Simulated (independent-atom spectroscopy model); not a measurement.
**HoAl: neutron scattering length density**

Material: HoAl, density 6.968 g/cm³ (from a DFT-relaxed cell). Calculated from tabulated bound coherent scattering lengths (real part) and cross sections, with absorption scaled as 1/v; nuclear scattering only. The tabulated length and coherent cross section of Ho come from different measurements.

Wavelength 6 Å.

```
Scattering length density                                : 2.60 × 10⁻⁶ Å⁻²
Critical q                                               : 0.0114 Å⁻¹
Absorption coefficient                                   : 4.74 cm⁻¹
Incoherent coefficient                                   : 0.00805 cm⁻¹
N × coherent cross section (no crystal structure)        : 0.209 cm⁻¹
1/e length, absorption and incoherent                    : 2.11 mm
X-ray scattering length density at Cu Kα (rₑNΣf₁, Henke) : 39.7 × 10⁻⁶ Å⁻²
```
